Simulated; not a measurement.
Sn₃As and its competing phases

All numbers below come from an electronic-structure code, DFT PBE, scalar-relativistic, plane waves, PAW. All cells share a 420 eV cutoff and Γ-centred k meshes spaced at most about 0.3 Å⁻¹ (about 0.25 or finer for metals, 2π included). No spin polarisation.

The zero of energy is the elements' standard structures at the same level; no fitted shifts are applied. The references include grey tin.

Temperature and zero-point effects are left out. In Sn3As Cmmm, Sn4As3 R-3m an odd number of electrons in the primitive cell allows no gap without spin; a larger cell or a magnetic state could open one. The reference form of As is held partly by dispersion forces, which this level lacks.

The competitors are the elements and 4 reference phases of this chemical system (from databases or known types: Sn3As, Sn3As4, Sn4As3, SnAs), relaxed at the same level; other known phases may be missing.

The candidate was reached from: random cell.

```yaml
crystal:
  lattice:
    - [2.44219, -6.35963, 0.00000]
    - [2.44219, 6.35963, 0.00000]
    - [0.00000, 0.00000, 3.75524]
  atoms:
    - { symbol: Sn, position: [0.67870, 0.32130, 0.00000] }
    - { symbol: Sn, position: [0.32130, 0.67870, 0.00000] }
    - { symbol: Sn, position: [0.00000, 0.00000, 0.00000] }
    - { symbol: As, position: [0.50000, 0.50000, 0.50000] }
```

Q: Is it stable, and against what?

A: Not stable. Its formation energy is 0.144 eV/atom. The lowest competing mixture at this composition is this:

```
 phase     space group   source  share of atoms  ΔE_f (eV/atom)
    Sn               -  element          0.4167           0.000
Sn4As3  R-3m (No. 166)      COD          0.5833          -0.074
```

The mixture lies at -0.043 eV/atom, and the candidate lies 187 meV/atom above it. The candidate matches no cell in the subsets of the Crystallography Open Database and the Materials Project at hand. It is metastable at best. Whether it is a true minimum wasn't tested by phonons.
